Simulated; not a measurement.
Crystals of one structure type (CsCl type) and one family of elements, relaxed and computed with PBE (plane waves, PAW).

```json
[
 {"crystal": "BP", "V (Å³/atom)": "10.00", "B₀ by P(V) fit (GPa)": "133"},
 {"crystal": "GaN", "V (Å³/atom)": "10.31", "B₀ by P(V) fit (GPa)": "148"},
 {"crystal": "BAs", "V (Å³/atom)": "12.70", "B₀ by P(V) fit (GPa)": "103"},
 {"crystal": "GaP", "V (Å³/atom)": "16.65", "B₀ by P(V) fit (GPa)": "?"},
 {"crystal": "GaAs", "V (Å³/atom)": "19.20", "B₀ by P(V) fit (GPa)": "62.6"},
 {"crystal": "InP", "V (Å³/atom)": "20.50", "B₀ by P(V) fit (GPa)": "63.9"},
 {"crystal": "GaSb", "V (Å³/atom)": "23.62", "B₀ by P(V) fit (GPa)": "47.1"}
]
```

Fit a straight line to ln B₀ against ln V and predict the withheld value.

Least squares on the 6 shown rows: ln B₀ = -1.23 × ln V + (7.789), with a scatter of 6 %. For GaP this gives 75.9. The run itself gave 70.6, lower than the line by slightly more than the scatter.

Constructed cells (a structure type filled with these elements, in neither database checked): GaN, CsCl type; GaP, CsCl type; GaAs, CsCl type; InP, CsCl type; GaSb, CsCl type. Typed or built starts, not in the databases checked: BP, CsCl type; BAs, CsCl type. Not the usual ambient phase: BP, CsCl type; GaN, CsCl type; BAs, CsCl type; GaP, CsCl type; GaAs, CsCl type; InP, CsCl type; GaSb, CsCl type. All cells were relaxed under the symmetry of their starts (and spin orders); stability against distortions was not tested throughout. Scalar-relativistic: spin–orbit coupling is off unless named, which matters more the heavier the elements.

Potentials: the earlier of the program's two PAW sets.
